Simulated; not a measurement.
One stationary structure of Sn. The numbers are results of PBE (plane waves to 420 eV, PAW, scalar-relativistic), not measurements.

```
CELL_PARAMETERS angstrom
     -2.97402     2.97402     1.60639
      2.97402    -2.97402     1.60639
      2.97402     2.97402    -1.60639
ATOMIC_POSITIONS crystal
  Sn 0.75000 0.25000 0.50000
  Sn 0.00000 0.00000 0.00000
```

Task: Find the space group and the Wyckoff positions (tolerance 0.01 Å).

Result: Space group I4₁/amd, origin choice 1 (No. 141); a = 5.9480 Å, b = 5.9480 Å, c = 3.2128 Å, α = 90.00°, β = 90.00°, γ = 90.00°

```
atom  site  symmetry       x       y       z
----  ----  --------  ------  ------  ------
Sn      4a      -4m2  0.0000  0.0000  0.0000
```

This is the AFLOW prototype A_tI4_141_a (A5, as in Sn).

Task: Give the shortest distances between elements (the closest pairs, up to four, under 3.6 Å).

Result: Sn–Sn 3.08 Å.

```yaml
volume_per_atom: 28.42 Å³
band_gap: no gap (metallic)
Density of states at the Fermi level: about 0.48 states/eV/atom (0.05 eV Fermi–Dirac broadening, 16×16×16 k-mesh)
```

No spin polarisation in the result.

The run could not lose the symmetry of its start; a randomly shaken copy of 2 atoms returns to this structure.

All atoms sit on sites fixed by symmetry, so only the cell could relax.
